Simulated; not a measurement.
# Cs₄Sb and its competing phases

Level of theory: DFT PBE, scalar-relativistic, plane waves, PAW. Settings: cutoff 420 eV, Γ-centred meshes spaced at most about 0.3 Å⁻¹, and about 0.25 Å⁻¹ or finer for metals (2π included), Gaussian smearing. No spin polarisation.

The zero of energy is the elements' standard structures at the same level; no fitted shifts are applied.

Temperature and zero-point effects are left out. These runs have no spin–orbit coupling, which can matter for Sb.

The competitors are the elements and 4 reference phases of this chemical system (from databases or known types: Cs2Sb, Cs3Sb, Cs5Sb8, CsSb), relaxed at the same level; other known phases may be missing.

The candidate was reached from: random cell.

```yaml
crystal:
  lattice:
    - [-4.60536, 4.60536, 4.60536]
    - [4.60536, -4.60536, 4.60536]
    - [4.60536, 4.60536, -4.60536]
  atoms:
    - { symbol: Cs, position: [0.50000, 0.50000, 0.50000] }
    - { symbol: Cs, position: [0.00000, 0.00000, 0.50000] }
    - { symbol: Cs, position: [0.00000, 0.50000, 0.00000] }
    - { symbol: Cs, position: [0.50000, 0.00000, 0.00000] }
    - { symbol: Sb, position: [0.00000, 0.00000, 0.00000] }
```

Task: Is it stable, and against what?

Result: Not stable. Its formation energy is -0.203 eV/atom. The lowest competing mixture at this composition is this:

```
phase      space group             source  share of atoms  ΔE_f (eV/atom)
   Cs                -            element          0.2000         -0.0025
Cs3Sb  Fm-3m (No. 225)  Materials Project          0.8000          -0.343
```

The lowest database cell of Cs (-0.0025) lies slightly below the reference, hence the non-zero entry.

The mixture lies at -0.275 eV/atom, and the candidate lies 72 meV/atom above it. The candidate matches no cell in the subsets of the Crystallography Open Database and the Materials Project at hand. It is metastable at best. 
